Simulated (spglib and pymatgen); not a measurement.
# TiS₃: one structure

Consider the following.

```cif
data_S6Ti2
_chemical_formula_sum 'Ti2 S6'
_space_group_name_H-M_alt 'P 1'
_space_group_IT_number 1
_cell_length_a 5.03316
_cell_length_b 3.41652
_cell_length_c 8.97320
_cell_angle_alpha 90.000
_cell_angle_beta 96.831
_cell_angle_gamma 90.000
loop_
_space_group_symop_operation_xyz
  'x, y, z'
loop_
_atom_site_label
_atom_site_type_symbol
_atom_site_fract_x
_atom_site_fract_y
_atom_site_fract_z
_atom_site_occupancy
Ti1 Ti 0.28131 0.75000 0.64942 1
Ti2 Ti 0.71869 0.25000 0.35058 1
S1 S 0.88299 0.75000 0.18100 1
S2 S 0.11701 0.25000 0.81900 1
S3 S 0.23947 0.25000 0.45121 1
S4 S 0.76053 0.75000 0.54879 1
S5 S 0.51920 0.25000 0.81752 1
S6 S 0.48080 0.75000 0.18248 1
```

**Question.** Reduce this cell to its standard setting and name the space group.

**Answer.** Monoclinic, point group 2/m, Pearson symbol mP8; the primitive cell holds 8 atoms. Sites, in one of the equivalent choices of origin:

Space group P2₁/m (No. 11); a = 5.033 Å, b = 3.417 Å, c = 8.973 Å, α = γ = 90.00°, β = 96.83°

| atom | site | symmetry | x | y | z |
|---|---|---|---|---|---|
| Ti | 2e | m | 0.7187 | 0.2500 | 0.3506 |
| S | 2e | m | 0.1170 | 0.2500 | 0.8190 |
| S | 2e | m | 0.2395 | 0.2500 | 0.4512 |
| S | 2e | m | 0.4808 | 0.7500 | 0.1825 |

The structure is the DFT-relaxed one (GGA, GGA+U or r2SCAN) of Materials Project entry mp-9920. Analysis: spglib and pymatgen, 0.01 Å.
